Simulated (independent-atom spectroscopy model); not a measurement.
Simulated for a thin foil from relativistic binary-encounter-Bethe cross sections with tabulated yields, Coster-Kronig feeding and branching; no absorption or detector response. Only a fixed set of main lines is modelled (Kα, Kβ; from Sc Lℓ, Lη, Lα, Lβ1-4,6,15, Lγ1-3; from Gd Mα and Mβ, which are rough), and Siegbahn partners within 80 eV are merged at their weighted mean. Lines under 0.5 % are left out. Conditions: 300 keV beam, spectrum up to 20 keV.

**Question.** Every element of the compound shows at least one peak. Which elements are present, and in what ratio?

```
energy (keV)  relative intensity
       0.395                 4.3
       0.401                 1.5
       0.452                10.6
       0.458                 3.9
       0.529                 1.5
       2.503                 3.7
       2.660                 1.1
       2.838               100.0
       2.990                37.2
       3.062                 8.6
       3.087                0.69
       3.172                 8.1
       3.329                 3.1
       3.553                 1.5
       4.509                50.0
       4.932                 6.5
```

In this model the signal per atom, relative to the largest, is 0.999 for the peak at 4.509, 1.00 for the peak at 2.838.

**Answer.** TiPd₂. Assignments: 0.395 Ti Lℓ, 0.401 Ti Lη, 0.452 Ti Lα1,2, 0.458 Ti Lβ1, 0.529 Ti Lβ3,4, 2.503 Pd Lℓ, 2.660 Pd Lη, 2.838 Pd Lα1,2, 2.990 Pd Lβ1, 3.062 Pd Lβ3,4, 3.087 Pd Lβ6, 3.172 Pd Lβ2,15, 3.329 Pd Lγ1, 3.553 Pd Lγ2,3, 4.509 Ti Kα1,2, 4.932 Ti Kβ1,3. Intensity over signal per atom gives Ti 50.0/0.999 ≈ 50, Pd 100.0/1.00 ≈ 100, in the ratio 1 : 2.
